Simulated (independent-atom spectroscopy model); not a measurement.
**X-ray fluorescence of NaRu₂O₄**

Material: NaRu₂O₄, density 6.592 g/cm³ (from a DFT-relaxed cell). Calculated with the Sherman equation for a thick sample under monochromatic light: primary fluorescence only, ideal detector. Only a fixed set of main lines is modelled (Kα, Kβ; from Sc Lℓ, Lη, Lα, Lβ1-4,6,15, Lγ1-3; from Gd Mα and Mβ, which are rough), and Siegbahn partners within 80 eV are merged at their weighted mean. Lines under 1 keV or 0.3 % are left out.

Conditions: 15 keV photons, incidence 30°, take-off 60° from the surface.

```csv
energy (keV),assignment,relative intensity,depth (μm)
2.253,Ru Lℓ,2.8,1.6
2.382,Ru Lη,0.92,1.8
2.558,"Ru Lα1,2",100.0,2.2
2.683,Ru Lβ1,39.7,2.4
2.755,"Ru Lβ3,4",21.6,2.6
2.763,Ru Lβ6,0.81,2.6
2.836,"Ru Lβ2,15",7.0,2.8
2.965,Ru Lγ1,1.0,1.1
3.181,"Ru Lγ2,3",1.4,1.0
```

The depth is the 1/e sampling depth of each line in this geometry.

No peak is listed for Na, O: its lines are not excited, lie outside the range or fall under the cut.
